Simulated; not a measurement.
A starting guess for ZrSi:

```xyz
6
Lattice="6.2010 0.0000 0.0000 -3.1005 5.3702 0.0000 0.0000 0.0000 5.0036" Properties=species:S:1:pos:R:3 pbc="T T T"
Zr     3.1005     0.0000     0.0000
Zr     1.5502     2.6851     0.0000
Zr    -1.5502     2.6851     0.0000
Si     0.0000     0.0000     0.0000
Si     0.0000     3.5801     2.5018
Si     3.1005     1.7901     2.5018
```

Problem. What pressure does PBE (plane waves, PAW) find here?

Solution. -12.8 GPa.

Problem. Cell and atoms are relaxed under the start's symmetry. What changes?

Solution. The volume shrinks by 18.1 % and the energy changes by -330 meV/atom; space group P6/mmm. Structure at the end of this first relaxation, on a coarse k-mesh:
```xyz
6
Lattice="6.2404 0.0000 0.0000 -3.1202 5.4044 0.0000 0.0000 0.0000 4.0438" Properties=species:S:1:pos:R:3 pbc="T T T"
Zr     3.1202     0.0000     0.0000
Zr     1.5601     2.7022     0.0000
Zr    -1.5601     2.7022     0.0000
Si     0.0000     0.0000     0.0000
Si     0.0000     3.6029     2.0219
Si     3.1202     1.8015     2.0219
```

A made-up cell: these elements were put on the sites of a structure type; neither database checked (COD, Materials Project) lists it. COD files the formula under space group No. 62, 63, so this cell is another polymorph or a model. Its standing as an ambient phase is unchecked. The PBE relaxation kept the symmetry of its start; its stability against distortions is not shown here. No spin polarisation was allowed.

Potentials: the later of the program's two PAW sets.
